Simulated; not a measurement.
Input:

SrFeO$_{3}$:
```xyz
5
Lattice="3.8302 0.0000 0.0000 0.0000 3.8302 0.0000 0.0000 0.0000 3.8302" Properties=species:S:1:pos:R:3 pbc="T T T"
Sr     0.0000     0.0000     0.0000
Fe     1.9151     1.9151     1.9151
O      0.0000     1.9151     1.9151
O      1.9151     0.0000     1.9151
O      1.9151     1.9151     0.0000
```
The run is spin-polarised.

This is the r²SCAN-relaxed structure.

Task: All from plane-wave PAW r²SCAN, unless another level is named. Give the Bader charges.

Result: Sr +1.63, Fe +1.91, O -1.18 e.

Space group Pm-3m (cubic perovskite). The workflow started from a Materials Project entry (that database holds measured and hypothetical structures alike); the Crystallography Open Database copy checked does not list it. Its standing as an ambient phase is unchecked. The cell was relaxed with r²SCAN under the symmetry of its start; its stability against distortions is not shown here. Magnetic state: ferromagnetic, chosen from 4 collinear starts compared on coarse meshes (ties went to the first, and starts can fall back to one state), not a proven ground state. Other orbital occupations within this spin state were not tried. No Hubbard U is applied. For itinerant 3d metals, meta-GGAs of the SCAN family and hybrids are commonly reported to give too large moments.

Potentials: the later of the program's two PAW sets.
